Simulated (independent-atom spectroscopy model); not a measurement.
**X-ray reflectivity of La / CdTe / Co / GaN**

Calculated: specular X-ray reflectivity by Parratt recursion with Névot-Croce roughness and Henke factors; no beam divergence or background; θ is the grazing angle of incidence, not 2θ. Photon energy 10000 eV; layers from the top.

```tsv
layer	density (g/cm³)	thickness (nm)	roughness of its top (nm)
La	5.84	7.66	0.8
CdTe	5.76	16.7	0.35
Co	7.99	5.23	0.26
GaN	6.15	substrate	0.3
```

(θ (°), log₁₀ R): (0.080, -0.03), (0.110, -0.05), (0.140, -0.07), (0.170, -0.09), (0.200, -0.13), (0.230, -0.20), (0.260, -0.47), (0.290, -0.92), (0.320, -0.98), (0.350, -2.74), (0.380, -1.29), (0.410, -1.41), (0.440, -2.66), (0.470, -2.13), (0.500, -1.80), (0.530, -2.18), (0.560, -4.37), (0.590, -2.65), (0.620, -2.48), (0.650, -2.91), (0.680, -3.92), (0.710, -3.38), (0.740, -3.30), (0.770, -3.42), (0.800, -3.41), (0.830, -3.65), (0.860, -4.87), (0.890, -3.78), (0.920, -3.39), (0.950, -3.52), (0.980, -4.23), (1.010, -4.05), (1.040, -3.60), (1.070, -3.66), (1.100, -4.11), (1.130, -4.30), (1.160, -3.94), (1.190, -3.95), (1.220, -4.37), (1.250, -5.06)

The reflectivity stays below one half from 0.26° on. Away from its ends the grid shows 7 minima deeper than 0.02 in log₁₀ R, and log₁₀ R is -5.1 at 1.25°.
